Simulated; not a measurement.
## Structure relaxation, SnS

The start is a generated cell, SnS built in the MnP structure type. Cell shape, volume and atoms are optimised at zero target pressure with PBE (plane waves to 420 eV, PAW, scalar-relativistic). The first steps use a coarse 4×7×4 k-mesh.

Input geometry:
```
CELL_PARAMETERS angstrom
      5.82359     0.00000     0.00000
      0.00000     3.53330     0.00000
      0.00000     0.00000     6.55865
ATOMIC_POSITIONS crystal
  Sn 0.50560 0.25000 0.69520
  Sn 0.00560 0.25000 0.80480
  Sn 0.49440 0.75000 0.30480
  Sn 0.99440 0.75000 0.19520
  S  0.68790 0.25000 0.06960
  S  0.18790 0.25000 0.43040
  S  0.31210 0.75000 0.93040
  S  0.81210 0.75000 0.56960
```

Question: By how much does the energy per atom fall from start to end?

Answer: 1.13 eV/atom.

Question: How does the volume per atom move from start to end?

Answer: +50.8 %, from 16.87 to 25.43 Å³/atom.

Question: How do the shortest distances between atoms change?

Answer: The closest pairs of elements (up to four, under 3.6 Å), start → end: S–Sn 2.54 → 2.67 Å; S–S 2.96 → 3.83 Å; Sn–Sn 3.00 → 3.62 Å.

Question: Is the relaxed structure metallic? Give its gap.

Answer: 0.37 eV, indirect (valence top at k = (0, 0, 0.1667), conduction bottom at T) (no spin-orbit coupling).

Question: Write out the relaxed structure.

Answer: 
Space group Pnma (No. 62); a = 8.500 Å, b = 4.010 Å, c = 5.970 Å, α = β = γ = 90.00°

```json
[
 {"atom": "Sn", "site": "4c", "symmetry": ".m.", "x": "0.1196", "y": "0.7500", "z": "0.1862"},
 {"atom": "S", "site": "4c", "symmetry": ".m.", "x": "0.3271", "y": "0.2500", "z": "0.1271"}
]
```

The space group stays Pnma (No. 62) (the run could not lower it), with 8 atoms in the primitive cell. Final values are on a 4×8×6 k-mesh of the relaxed cell. No spin polarisation in the result.

The run could not lose the symmetry of its start; a randomly shaken copy of 8 atoms returns to this structure.

The first start was generated by placing the elements on the sites of a structure type. A measured structure of SnS has the same space group, Pnma (No. 62); the sites were not compared with it.
